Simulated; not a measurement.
CsCl (rock salt, space group No. 225) at seven volumes, DFT-PBE with PAW potentials, scaled uniformly. One row is withheld.

```json
[
 {"V (Å³/atom)": "40.317", "P (GPa)": "1.47", "gap on the k-mesh (eV)": "5.09"},
 {"V (Å³/atom)": "41.646", "P (GPa)": "0.89", "gap on the k-mesh (eV)": "5.01"},
 {"V (Å³/atom)": "42.975", "P (GPa)": "0.40", "gap on the k-mesh (eV)": "4.93"},
 {"V (Å³/atom)": "44.304", "P (GPa)": "0.00", "gap on the k-mesh (eV)": "4.84"},
 {"V (Å³/atom)": "45.634", "P (GPa)": "-0.33", "gap on the k-mesh (eV)": "4.76"},
 {"V (Å³/atom)": "46.963", "P (GPa)": "?", "gap on the k-mesh (eV)": "?"},
 {"V (Å³/atom)": "48.292", "P (GPa)": "-0.85", "gap on the k-mesh (eV)": "4.60"}
]
```

**Question.** Fit the shown pressures and predict the withheld one.

**Answer.** P = (3/2)B₀(x^(7/2) − x^(5/2))[1 + (3/4)(B′ − 4)(x − 1)] with x = (V₀/V)^(2/3). Least squares on the six rows gives V₀ = 44.308 Å³/atom, B₀ = 12.2 GPa, B′ = 5.07. At V = 46.963, x = 0.9619 and P = -0.61 GPa. The run itself gave -0.61 GPa.

**Question.** Do the same for the gap.

**Answer.** A parabola in y = ln(V/V₀) gives E_g = 4.84 + (-2.7)y + (-1)y² eV; at y = 0.0582 that is 4.68 eV. The run gave 4.68 eV.

Space group Fm-3m (rock salt). The workflow started from a Materials Project entry (that database holds measured and hypothetical structures alike); the Crystallography Open Database files this formula in space group No. 225, but the cells were not matched. It is not the phase usual at ambient conditions (space group No. 221). The cell was relaxed with PBE under the symmetry of its start; phonons on a q-mesh show no instability. Spin–orbit coupling is left out wherever it is not named.

Potentials: the later of the program's two PAW sets.
